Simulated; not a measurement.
# BaPtSb-type ThRhGe

Method: LDA, scalar-relativistic; no spin polarisation; PAW, 420 eV, 8×8×8 k-mesh, Gaussian smearing of 0.05 eV. The datasets are the program's generated set soft_2.

```
CELL_PARAMETERS angstrom
4.34769 0.00000 0.00000
-2.17384 3.76521 0.00000
0.00000 0.00000 3.66207
ATOMIC_POSITIONS crystal
Th 0.00000 0.00000 0.00000
Rh 0.66667 0.33333 0.50000
Ge 0.33333 0.66667 0.50000
```

This is a trial structure made by placing the elements on a prototype's sites, so it needn't be the stable form.

Cell and atoms are those of this level's equilibrium.

Path: Γ–M–K–Γ–A–L–H–A | L–M | H–K, with Γ = (0.000, 0.000, 0.000), M = (0.500, 0.000, 0.000), K = (0.333, 0.333, 0.000), A = (0.000, 0.000, 0.500), L = (0.500, 0.000, 0.500), H = (0.333, 0.333, 0.500) in reciprocal vectors of the calculation's cell.

Bands as a text map, energy in eV from the Fermi level (dashes), each leg drawn with the same width:
```
  4.86 |**** *   *      * *****              *      *         *      *   * 
  4.57 |***** *   **   * ******   *       ***             ***         **   
  4.29 |**   * ******** **  ** * *       *           *       * * **    *  *
  4.00 |  *   *      ***   *  ****     **             *       ***       * *
  3.71 |   **  ***      ***       *   *                *        ***     ** 
  3.43 |     ************          *****               ***    ** **    ****
  3.14 |******       ********************************************  ********
  2.86 |**************************    ********        *** *********  ******
  2.57 |*******         ****************************** ****** ***  *** *** 
  2.29 |****************************  ******************  ************* * *
  2.00 |           **  ****                     *****        ***   ****  * 
  1.71 |             **                                       *        ****
  1.43 |            ** *          ***                    *   * *       *   
  1.14 |       *********         *   *                  *       ***   *   *
  0.86 |**   *****      **  **     ****                * *  *     *  *   * 
  0.57 |  *****          ***  * * *  * *   ********     * **    ** **      
  0.29 |   **              *     *    * * *        *  **       *        *  
  0.00 |-*******------------*--**-----*--*-------**-**--------*--***---*---
 -0.29 |**      **        ******       *       **  ** **     *  *   *      
 -0.57 |**        *      *  *** *      ********      *    ***  *     **    
 -0.86 |  **       *    *  *        *** ********************       * *     
 -1.14 |            *  *  *      ***   *      * ***         * *    ** *    
 -1.43 |    *        **  *              ******        *   ** *       * ****
 -1.71 |     *      ****                 *          ***     **       ******
 -2.00 |         ***    ***            *  *  *******       * **    ** *    
 -2.29 |*********          ******        ************  *  **  **********   
 -2.57 |      *************      *    ***   *** ** ****     *******    ****
 -2.86 |      ************        *****    *      *  * ****************  **
        Γ      M      K      Γ      A      L      H      AL       MH      K
```

Question: By these bands, is it a metal or an insulator, and if it has a gap, where are the band edges on this path?

Answer: A metal: bands cross the Fermi level.

With 43 valence electrons in the calculation's cell and no magnetic order, the bands, two electrons each, can't all be full or empty: band theory demands a metal. (Only strong correlation, outside this picture, could make a Mott insulator of it.)

 Spin–orbit coupling, which matters for such heavy elements, is left out. Spin polarisation wasn't tried.

Run time: the LDA single point behind this (3 atoms in its input) took 25 s (wall time) on 4 threads of Arm Neoverse N1, with a peak memory of 0.51 GiB. Launch command: `dft run input.yaml --threads 4 --pin off --max-ram 4096MiB --backend cpu --events-out ev --progress --plain --runs-dir out`. The host was shared with other jobs. The program was a development build.
